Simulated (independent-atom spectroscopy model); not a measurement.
Simulated ion backscattering from a thin film (Rutherford cross sections with L'Ecuyer screening, mean atomic weights, no energy loss or resonances); ideal resolution, and atoms about as light as the ion give no peak. Conditions: 2.3 MeV ⁴He ions, scattering angle 165°.

Problem. Which composition gives this spectrum?

```
energy (keV)  relative intensity
         498                 1.4
        1726                11.8
        1952               100.0
```

In this model the signal per atom, relative to the largest, is 0.0108 for the peak at 498, 0.353 for the peak at 1726, 1.00 for the peak at 1952.

A. Mn₃B₄Mo₃
B. MnB₄Mo₃
C. Mn₂B₄Mo
D. MnB₂Mo₂

Solution. B. Assignments: 498 B, 1726 Mn, 1952 Mo. Intensity over signal per atom gives B 1.4/0.0108 ≈ 130, Mn 11.8/0.353 ≈ 33, Mo 100.0/1.00 ≈ 100, in the ratio 4 : 1 : 3.
